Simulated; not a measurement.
Ta₂NS₂:
```xyz
5
Lattice="3.3027 0.0000 0.0000 -1.6513 2.8602 0.0000 0.0000 0.0000 37.0000" Properties=species:S:1:pos:R:3 pbc="T T F"
S      0.0000     1.9068    15.8029
Ta     1.6513     0.9534    17.3741
N      0.0000     0.0000    18.5000
Ta     0.0000     1.9068    19.6259
S      1.6513     0.9534    21.1971
```
Free-standing layer in the xy plane with vacuum along z and no interaction between images.

In-plane strain on the r²SCAN+D4-relaxed layer, atoms relaxed; r²SCAN+D4 (plane waves, PAW). Strained cells keep their symmetry and size, so buckling under compression is not allowed; words on stability below refer to the unstrained layer.

```csv
strain x / y (%),ΔE (meV/atom),tension xx (N/m),tension yy (N/m),thickness (Å),work function (eV)
-4 / -4,55.7,-12.63,-12.63,5.59,5.02
-2 / -2,13.7,-5.92,-5.92,5.49,5.10
-1 / 0,1.3,-2.20,-0.73,5.42,5.17
0 / 0,0.0,0.00,0.00,5.39,5.21
1 / 0,1.2,2.03,0.71,5.37,5.24
2 / 2,12.6,5.08,5.08,5.30,5.33
4 / 4,48.3,9.55,9.55,5.22,5.48
```

Space group P-3m1 (M2XT2 MXene (fcc sites)-type). The layer was typed in or built on a layer type; whether it exists free-standing was not checked. Symmetry was held in the r²SCAN+D4 relaxation; its stability against distortions is not shown here. The workflow began spin-polarised and lost its moments. Spin–orbit coupling is left out wherever it is not named.

Potentials: the later of the program's two PAW sets.
